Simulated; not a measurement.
# Be2Se3: a first pass over candidate cells

Level of theory: DFT PBE, scalar-relativistic, plane waves, PAW. Each cell gets a short relaxation within its symmetry: 420 eV, a coarse mesh through Γ, smearing of 0.2 eV, at most 16 steps to 0.08 eV/Å and 0.8 GPa. No spin polarisation. Energies are free energies per atom, good to about 0.1 eV/atom between metallic cells, end volumes are rough, and groups of ends are read at 0.1 Å.

The candidates are structure types from databases with the species swapped, cells proposed by chemical analogy and random cells on Wyckoff sites, with guessed sizes.

| # | made from | sites | V start (Å³/atom) |
| --- | --- | --- | --- |
| 1 | Bi2Te3 cell (R-3m) | Be 6c; Se 3a, 6c | 20.3 |
| 2 | random sites (P6mm) | Be 2b; Se 2b, 1a | 20.4 |
| 3 | In2S3 cell (R-3c) | Be 12c; Se 18e | 18.2 |
| 4 | random sites (Pm-3m) | Be 1b, 1a; Se 3c | 20.7 |
| 5 | random sites (I4/mmm) | Be 4e; Se 2a, 4d | 21.8 |
| 6 | random sites (R-3m) | Be 3a, 3b; Se 9e | 21.0 |
| 7 | Nd2O3 cell (P321) | Be 2d; Se 3e | 18.1 |
| 8 | Mg2C3 cell (C2/m) | Be 4i; Se 4i, 2d | 16.1 |
| 9 | random sites (R-3c) | Be 6b, 6a; Se 18e | 24.3 |
| 10 | random sites (P6/mmm) | Be 1b, 1a; Se 3f | 20.8 |
| 11 | Hf2Pt3 cell (I4/mmm) | Be 4e; Se 2b, 4e | 19.9 |
| 12 | random sites (P3m1) | Be 1a, 1c; Se 3d | 24.4 |
| 13 | random sites (P4mm) | Be 1b, 1a; Se 1b, 1b, 1a | 19.5 |
| 14 | proposed by analogy (R-3m) | Be 6c; Se 6c, 3a | 18.8 |
| 15 | random sites (P6/mmm) | Be 2d; Se 3f | 21.7 |
| 16 | random sites (Amm2) | Be 4c; Se 4c, 2b | 20.9 |
| 17 | random sites (Im-3m) | Be 6b, 2a; Se 12d | 24.4 |
| 18 | Nb3Au2 cell (I4/mmm) | Be 4e; Se 2a, 4e | 20.0 |
| 19 | random sites (R3m) | Be 9b, 3a; Se 18c | 23.0 |
| 20 | Ti3C2 cell (P6_3/mmc) | Be 4f; Se 4f, 2a | 17.9 |
| 21 | Cr2Se3 cell (R-3) | Be 6c, 3a, 3b; Se 18f | 17.9 |
| 22 | random sites (P3m1) | Be 1b, 1b; Se 1c, 1b, 1a | 21.0 |
| 23 | P2Rh3 cell (P-4m2) | Be 2g; Se 1a, 2g | 17.1 |
| 24 | random sites (P-62m) | Be 1b, 1a; Se 3f | 23.5 |
| 25 | proposed by analogy (P-4m2) | Be 2g; Se 1a, 2f | 19.4 |
| 26 | Ga3Ni2 cell (P-3m1) | Be 2d; Se 1a, 2d | 18.2 |
| 27 | random sites (P6/mmm) | Be 4h; Se 6k | 19.6 |
| 28 | random sites (P-6m2) | Be 1b, 1a; Se 2h, 1d | 22.2 |
| 29 | random sites (Cmmm) | Be 8m; Se 8q, 4l | 19.7 |
| 30 | random sites (P6/mmm) | Be 2c; Se 3f | 19.5 |
| 31 | proposed by analogy (Imm2) | Be 4d; Se 4d, 2a | 19.8 |
| 32 | random sites (R-3) | Be 9d, 3b; Se 18f | 20.4 |
| 33 | random sites (P-6m2) | Be 2g; Se 1f, 1e, 1b | 20.7 |
| 34 | proposed by analogy (R3m) | Be 3a, 3a; Se 3a, 3a, 3a | 19.4 |
| 35 | random sites (P4/mmm) | Be 2h; Se 1b, 2f | 24.3 |

Problem. Rank the ends, and say which starts fall together.

Solution. The lowest end has space group P-4m2 (No. 115) and 20.5 Å³/atom; only candidate 25 reaches it. The lowest start before relaxing, candidate 25, is that one. 2 other ends lie within 0.1 eV/atom of it, so the top isn't resolved yet.

| # | E start (eV/atom) | E end (eV/atom) | end group | V end (Å³/atom) | finished | same end as |
| --- | --- | --- | --- | --- | --- | --- |
| 25 | 0.04 | 0.00 | P-4m2 | 20.5 | yes | - |
| 16 | 1.00 | 0.06 | Amm2 | 19.7 | yes | - |
| 31 | 0.07 | 0.06 | Imm2 | 19.4 | yes | - |
| 34 | 0.15 | 0.12 | R3m | 18.4 | yes | - |
| 20 | 0.21 | 0.15 | P6_3/mmc | 17.5 | yes | - |
| 22 | 1.13 | 0.15 | P3m1 | 20.9 | stopped early | - |
| 28 | 1.25 | 0.17 | P-6m2 | 22.3 | yes | - |
| 1 | 0.50 | 0.22 | R-3m | 17.9 | yes | - |
| 14 | 0.40 | 0.22 | R-3m | 17.8 | yes | 1 |
| 13 | 2.26 | 0.22 | P4mm | 19.1 | stopped early | - |
| 8 | 7.76 | 0.23 | C2/m | 21.7 | yes | - |
| 21 | 0.29 | 0.23 | R-3 | 17.3 | yes | - |
| 3 | 0.30 | 0.25 | R-3c | 17.0 | yes | - |
| 9 | 0.90 | 0.28 | R-3c | 18.6 | yes | - |
| 18 | 1.28 | 0.31 | I4/mmm | 16.9 | yes | - |
| 30 | 5.31 | 0.34 | P6/mmm | 27.6 | yes | - |
| 7 | 5.93 | 0.35 | P321 | 26.6 | stopped early | - |
| 5 | 1.29 | 0.35 | I4/mmm | 23.6 | stopped early | - |
| 32 | 1.12 | 0.39 | R-3m | 20.0 | yes | - |
| 23 | 0.48 | 0.39 | P-4m2 | 17.6 | yes | - |
| 15 | 1.22 | 0.41 | P6/mmm | 22.1 | stopped early | - |
| 11 | 1.04 | 0.41 | I4/mmm | 20.6 | stopped early | - |
| 26 | 0.89 | 0.68 | P-3m1 | 17.3 | yes | - |
| 29 | 3.53 | 0.69 | Cmmm | 27.0 | stopped early | - |
| 2 | 0.84 | 0.69 | P6mm | 18.5 | yes | - |
| 19 | 2.30 | 0.73 | R3m | 22.2 | stopped early | - |
| 24 | 1.28 | 0.75 | P-62m | 23.3 | yes | - |
| 35 | 1.41 | 0.83 | P4/mmm | 17.2 | yes | - |
| 6 | 0.92 | 0.89 | R-3m | 19.6 | yes | - |
| 33 | 1.26 | 0.94 | P-6m2 | 22.9 | yes | - |
| 17 | 1.43 | 1.04 | Im-3m | 33.4 | yes | - |
| 4 | 1.09 | 1.07 | Pm-3m | 18.7 | yes | - |
| 27 | 3.68 | 1.13 | P6/mmm | 22.6 | yes | - |
| 10 | 1.68 | 1.17 | P6/mmm | 21.8 | yes | - |
| 12 | 1.96 | 1.22 | P-3m1 | 25.9 | yes | - |

Energies count from the lowest end; groups are read at 0.1 Å. Cells stopped early, at the step cap or the time limit, are upper bounds. Ends are matched loosely, so a merged end can be a slightly distorted copy, and ends listed apart can be strained forms of one structure.

No dispersion correction is applied, so the spacing and binding between layers, chains or molecules are poorly described (R3m), and this can change margins and order among such cells. The runs shown took about 21 CPU minutes on Intel(R) Xeon(R) Platinum 8488C (Sapphire Rapids), a shared host. Some structure types and database cells were kept out of the candidates from the start, so a known form may be missing.
